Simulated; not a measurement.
Relaxed FeS$_{2}$ (marcasite type, space group Pnnm):

```xyz
6
Lattice="4.4388 0.0000 0.0000 0.0000 5.4094 0.0000 0.0000 0.0000 3.3897" Properties=species:S:1:pos:R:3 pbc="T T T"
Fe     0.0000     0.0000     0.0000
Fe     2.2194     2.7047     1.6948
S      0.9156     2.0295     0.0000
S      3.1351     0.6753     1.6948
S      1.3038     4.7342     1.6948
S      3.5232     3.3800     0.0000
```

In this cell atom 3 (S, nearest neighbour Fe at 2.226 Å; its periodic images, 3.4 Å or more away, move with it) is moved by u·(1.000, 0.000, 0.000) + v·(0.000, 1.000, 0.000); the rest is frozen.

Level of theory: PBE (plane waves to 420 eV, PAW, scalar-relativistic). k mesh 6×5×8 (Γ-centred), Fermi-Dirac smearing 0.05 eV. Energies are smeared free energies. Stress and pressure are positive under compression. As the smearing reaches across the gap at some points, energies and forces of such displacements shift with the k mesh and the smearing. FeS2 is run without spin polarisation. FeS2 was relaxed with its symmetry unable to fall. Relaxed FeS2 has the space group of a phase filed in the COD or a table of measured cells, and wasn't matched to it further. The zero of ΔE is the undisplaced structure. Axes are in Å.

ΔE (meV/cell), with u across and v down:

```
v \ u   -0.330  -0.220  -0.110  0.000  0.110  0.220  0.330
------  ------  ------  ------  -----  -----  -----  -----
-0.330    2214    1630    1195    917    799    837   1024
-0.220    1337     871     553    383    363    489    757
-0.110     869     458     200     91    132    319    652
0.000      723     317      79      0     79    314    703
0.110      848     404     155     85    188    463    905
0.220     1219     693     408    331    450    758   1248
0.330     1823    1171     822    724    849   1185   1714
```

P (GPa), with u across and v down:

| v \ u | -0.330 | -0.220 | -0.110 | 0.000 | 0.110 | 0.220 | 0.330 |
|---|---|---|---|---|---|---|---|
| -0.330 | 10.3 | 7.8 | 5.8 | 4.5 | 3.8 | 3.8 | 4.4 |
| -0.220 | 5.9 | 3.9 | 2.6 | 1.8 | 1.8 | 2.4 | 3.7 |
| -0.110 | 3.4 | 1.7 | 0.7 | 0.4 | 0.8 | 2.0 | 3.8 |
| 0.000 | 2.6 | 0.9 | 0.0 | 0.0 | 0.7 | 2.3 | 4.5 |
| 0.110 | 3.1 | 1.2 | 0.3 | 0.4 | 1.4 | 3.2 | 5.7 |
| 0.220 | 4.9 | 2.5 | 1.4 | 1.5 | 2.6 | 4.6 | 7.4 |
| 0.330 | 7.6 | 4.6 | 3.2 | 3.1 | 4.2 | 6.3 | 9.5 |

What the scan shows:

Principal force constants in the plane (five-point differences of the forces): 11.6 and 15.9 eV/Å². Softest direction at the centre: 145° from u towards v. Centre of the map: a minimum. Lowest place on the grid: u = 0.000 Å, v = 0.000 Å (0 meV/cell). Highest place on the grid: u = -0.330 Å, v = -0.330 Å (2214 meV/cell).

The 49 points together took roughly 16 core-minutes.

(For displaced atoms, the force is minus the slope of the energy, and its curvature is a force constant, which sets phonon frequencies.)
